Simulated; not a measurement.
**Energy landscape near a HfTi structure**

Level of theory: DFT PBEsol, scalar-relativistic, plane waves, PAW.

Cutoff 420 eV; k points 15×15×10 on the computed 2-atom cell (Γ-centred); Gaussian smearing, width 0.10 eV; no spin polarisation.

Reference cell:

```yaml
crystal:
  lattice:
    - [3.08615, 0.00000, 0.00000]
    - [-1.54307, 2.67268, 0.00000]
    - [0.00000, 0.00000, 4.82926]
  atoms:
    - { symbol: Hf, position: [0.66667, 0.33333, 0.50000] }
    - { symbol: Ti, position: [0.33333, 0.66667, 0.00000] }
```

Each variant moves atoms of this cell by the vectors given, if any (Å), and then applies a symmetric strain (tensor components, Cartesian axes). The reference cell isn't relaxed at this level. Energies are per atom at zero smearing, counted from the lowest variant. Pressure is positive in compression.

1. strain (xx yy zz yz xz xy, %) -4.47 -4.47 1.53 0.00 0.00 0.00
2. strain (xx yy zz yz xz xy, %) 1.91 1.91 -1.09 0.00 0.00 0.00
3. strain (xx yy zz yz xz xy, %) 2.90 2.90 4.40 0.00 0.00 0.00
4. strain (xx yy zz yz xz xy, %) -3.84 -3.84 5.16 0.00 0.00 0.00

| result | ΔE (meV/atom) | P (GPa) |
| --- | --- | --- |
| A | 11.6 | -0.49 |
| B | 5.1 | 5.26 |
| C | 87.8 | -11.87 |
| D | 0.0 | -5.95 |

**Question.** Which variant gave which result?

**Answer.** A is 4, B is 1, C is 3, D is 2. The pressure falls as the cell grows: from the smallest volume to the largest the variants are 1, 4, 2, 3.

Spin–orbit coupling is left out, which can shift energies with elements as heavy as these.

Time and hardware: 4 timed runs behind this (PBEsol single point; inputs of 2 atoms) took 11 to 17 s of wall time each, on one thread (processor not recorded). The program was a development build.
